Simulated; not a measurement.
ScS (rock salt), relaxed with PBE (plane waves, PAW): a = b = c = 5.218 Å, α = β = γ = 90.00°.

```
Item            Result
--------------  ------
ΔH_f (eV/atom)   -1.89
```

Task: The same phase is relaxed and computed with r²SCAN in the same code. What are the cell and these values now?

Result: a = b = c = 5.2090 Å, α = β = γ = 90.00°.

- ΔH_f (eV/atom): -2.13

Standing as an ambient phase not checked: ScS, rock salt. All cells were relaxed under the symmetry of their starts (and spin orders); stability against distortions was not tested throughout. Rows with no word on spin ran without spin polarisation.

Potentials: the later of the program's two PAW sets.

The program is a plane-wave DFT code.

Formation energies count from the lowest solids of the elements computed at the same level, not from gases.
